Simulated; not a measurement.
With the unnamed program at the PBE level (PAW), SiC$_{3}$ in the tetragonal phase (P-4m2; C on 1a, C on 2g, Si on 1c) relaxes to a = 2.803 Å, c = 4.112 Å. C on 1a has 4 nearest neighbours from 1.65 Å (tetrahedral); Si has 4 nearest neighbours from 1.84 Å (tetrahedral). Its formation energy from the elements is 49 kJ/mol of atoms, with no fitted shifts.

It is gapped at this level: 1.34 eV (indirect). The valence maximum lies at Γ and the conduction minimum on the M–Γ line, 16 % of the way from M (4 equivalent valleys). Electrons at the band edge weigh 0.40, 0.44, 0.66 mₑ (principal values).

An equation-of-state fit gives a bulk modulus of 274 GPa.

The start of the workflow was typed in or built on a structure type; neither database checked (COD, Materials Project) lists it. Its standing as an ambient phase is unchecked. The PBE relaxation kept the symmetry of its start; its stability against distortions is not shown here. Its formation energy is positive at this level, so the cell may be metastable or incomplete. The references are the lowest solids computed at this level, not always the standard phases.

Potentials: the earlier of the program's two PAW sets.
